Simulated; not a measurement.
CdI2:
```yaml
crystal:
  lattice:
    - [4.26461, 0.00000, 0.00000]
    - [-2.13231, 3.69326, 0.00000]
    - [0.00000, 0.00000, 20.94993]
  atoms:
    - { symbol: Cd, position: [0.66667, 0.33333, 0.33310] }
    - { symbol: Cd, position: [0.33333, 0.66667, 0.66690] }
    - { symbol: Cd, position: [0.00000, 0.00000, 0.00000] }
    - { symbol: I, position: [0.33333, 0.66667, 0.08196] }
    - { symbol: I, position: [0.66667, 0.33333, 0.91804] }
    - { symbol: I, position: [0.33333, 0.66667, 0.41505] }
    - { symbol: I, position: [0.66667, 0.33333, 0.58495] }
    - { symbol: I, position: [0.00000, 0.00000, 0.25113] }
    - { symbol: I, position: [0.00000, 0.00000, 0.74887] }
```

Relaxed with r²SCAN+D4. Special points in fractions of this cell's reciprocal vectors: Γ (0.000, 0.000, 0.000); M (0.500, 0.000, 0.000); K (0.333, 0.333, 0.000); A (0.000, 0.000, 0.500); L (0.500, 0.000, 0.500); H (0.333, 0.333, 0.500).

**Question.** List the band energies nearest the valence-band maximum at these points for r²SCAN+D4 (plane waves, PAW).

**Answer.** In eV from the valence-band maximum; about four levels below and three above (degenerate sets whole), none deeper than 8.9 eV; points with the same levels are listed once.

| k | below | above |
|---|---|---|
| Γ | -0.05 -0.05 -0.04 -0.04 | 3.05 3.83 3.84 |
| M | -0.34 -0.34 -0.26 -0.15 | 2.67 2.93 3.03 |
| K | -0.76 -0.55 -0.46 -0.46 | 3.50 3.50 3.54 |
| A | -0.10 -0.10 -0.10 -0.10 -0.02 -0.02 | 3.33 3.34 4.07 |
| L | -0.41 -0.41 -0.31 -0.21 -0.21 | 2.72 2.80 3.11 |
| H | -0.70 -0.60 -0.48 -0.48 | 3.51 3.51 3.54 |

Space group P-3m1. The workflow started from a Materials Project entry (that database holds measured and hypothetical structures alike); the Crystallography Open Database files this formula in space group No. 164, but the cells were not matched. Whether it is the stable phase at ambient conditions was not checked. Symmetry was held in the r²SCAN+D4 relaxation; whether a distortion lowers the energy is not shown. Spin–orbit coupling is left out wherever it is not named.

Potentials: the later of the program's two PAW sets.
